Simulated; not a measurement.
GaN (zinc blende, F-43m) under volume change, DFT-LDA with PAW potentials, scaled uniformly.

```csv
V (Å³/atom),E − E(relaxed) (meV/atom),P (GPa),gap on the k-mesh (eV)
10.060,66.9,23.42,2.57
10.392,28.1,14.33,2.36
10.723,6.6,6.59,2.15
11.055,0.0,0.00,1.96
11.387,5.9,-5.60,1.76
11.718,22.6,-10.37,1.58
12.050,48.4,-14.42,1.40
```

Task: What does a third-order Birch–Murnaghan fit give for V₀, B₀ and B′?

Result: V₀ = 11.06 Å³/atom, B₀ = 202 GPa, B′ = 4.4.

Task: How does the gap respond to pressure near equilibrium?

Result: dE_g/d ln V ≈ -6.5 eV, so dE_g/dP = −(dE_g/d ln V)/B₀ ≈ 32 meV/GPa (for the gap sampled on this mesh).

Symmetry was held in the LDA relaxation; phonons on a q-mesh show no instability. Spin–orbit coupling is left out wherever it is not named.

Potentials: the later of the program's two PAW sets.
